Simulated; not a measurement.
## Is this Ga3As structure a true minimum?

The cell was found from a structure generator's guess, not taken from experiment.

Theory: DFT PBE, scalar-relativistic, plane waves, PAW. Settings: cutoff 420 eV, Γ-centred mesh 14×14×14 on the computed 4-atom cell, Gaussian smearing of 0.10 eV; no spin polarisation.

The cell below (4 atoms, space group I4/mmm (No. 139)) is relaxed within its symmetry.

```
Ga As
1.0
    -1.92164    1.92164    5.50805
     1.92164   -1.92164    5.50805
     1.92164    1.92164   -5.50805
Ga As
3 1
Direct
  0.73535 0.73535 0.00000
  0.26465 0.26465 0.00000
  0.00000 0.00000 0.00000
  0.50000 0.50000 0.00000
```

For the test a repeat of it with 8 atoms (edges 3.84, 6.14, 7.69 Å) was strained at random (σ = 1.5 % a component), the atoms were moved at random (σ = 0.05 Å), and all was relaxed again on a coarse 6×6×4 mesh (in the run’s order of axes) with 0.20 eV smearing, with no symmetry imposed.

Problem. What happens?

Solution. It doesn't return. The energy falls by 8 meV/atom on that mesh, the volume changes by -1.9 %, and the end has space group Cm (No. 8) at a loose tolerance. Relaxed again on a 10×10×8 mesh with 0.10 eV smearing, the new structure lies 5 meV/atom below the first (mesh in the axes of the run's cell; the cell below is made exact in the group named). Space group Fmm2 (No. 42), orthorhombic, a = 5.400 Å, b = 10.953 Å, c = 5.456 Å. Ga on a site of symmetry m has 1 As at 2.61 Å, 4 Ga at 2.73–2.75 Å and 1 Ga at 2.98 Å; Ga on a site of symmetry mm2 is surrounded by 4 As at 2.70–2.75 Å and 2 Ga at 2.98 Å; around As lie 6 Ga at 2.61–2.75 Å.

```cif
data_structure
_symmetry_space_group_name_H-M 'Fmm2'
_symmetry_Int_Tables_number 42
_cell_length_a 5.3999
_cell_length_b 10.9532
_cell_length_c 5.4561
_cell_angle_alpha 90.000
_cell_angle_beta 90.000
_cell_angle_gamma 90.000
_cell_volume 322.71
loop_
_atom_site_label
_atom_site_type_symbol
_atom_site_symmetry_multiplicity
_atom_site_Wyckoff_symbol
_atom_site_fract_x
_atom_site_fract_y
_atom_site_fract_z
_atom_site_occupancy
Ga1 Ga 8 c 0.50000 0.23274 0.04974 1
Ga2 Ga 4 a 0.50000 0.00000 0.45081 1
As1 As 4 a 0.50000 0.00000 0.94721 1
```

Wall-clock times, where recorded: PBE single point (8 atoms), 13 s; PBE cell relaxation (3 runs, 4 to 8 atoms), 83 s to 7.8 min each. They ran on one thread of Intel Xeon 6975P-C (Granite Rapids). Launch command: `dft run input.yaml --threads 1 --pin off --max-ram 2560MiB --backend cpu --events-out ev --progress --plain --runs-dir out`. Each time covers all that its run computed. The hosts were shared with other jobs. The program was a development build.
